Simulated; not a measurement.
NiTe:
```
NiTe
1.0
    3.97062     0.00000     0.00000
   -1.98531     3.43866     0.00000
    0.00000     0.00000     5.18135
Ni Te
2 2
Cartesian
  0.00000   0.00000   0.00000
  0.00000   0.00000   2.59068
  0.00000   2.29244   1.29534
  1.98531   1.14622   3.88602
```

Relaxed with DFT-PBEsol with PAW potentials. Indices refer to the conventional cell of P6_3/mmc, a = b = 3.971 Å, c = 5.181 Å, α = β = 90.00°, γ = 120.00°.

Simulate the powder diffraction pattern (Ag Kα, λ = 0.560885 Å; lines above 1 %) up to 2θ = 30°.

Simulated powder pattern, Ag Kα, λ = 0.560885 Å (kinematic, ideal powder, no thermal factors, no anomalous dispersion; the 30 strongest lines at most, above 1 %, up to 2θ = 30°):

| 2θ (°) | d (Å) | I/Imax (%) | hkl |
|---|---|---|---|
| 11.23 | 2.865 | 100 | (1 0 -1 1) |
| 12.43 | 2.591 | 3.7 | (0002) |
| 15.58 | 2.069 | 60 | (1 0 -1 2) |
| 16.24 | 1.985 | 59 | (1 1 -2 0) |
| 19.79 | 1.632 | 22 | (2 0 -2 1) |
| 20.50 | 1.576 | 6.1 | (1 1 -2 2) |
| 20.94 | 1.543 | 18 | (1 0 -1 3) |
| 22.58 | 1.433 | 20 | (2 0 -2 2) |
| 25.01 | 1.295 | 5.3 | (0004) |
| 25.71 | 1.261 | 19 | (2 1 -3 1) |
| 26.61 | 1.218 | 8.7 | (2 0 -2 3) |
| 27.94 | 1.162 | 19 | (2 1 -3 2) |
| 28.32 | 1.146 | 10 | (3 0 -3 0) |
| 29.96 | 1.085 | 17 | (1 1 -2 4) |

The workflow started from an entry of the Crystallography Open Database (COD). Its standing as an ambient phase is unchecked. The cell was relaxed with PBEsol under the symmetry of its start; its stability against distortions is not shown here. The workflow began spin-polarised and lost its moments. Scalar-relativistic: spin–orbit coupling is off unless named, which matters more the heavier the elements.

Potentials: the later of the program's two PAW sets.
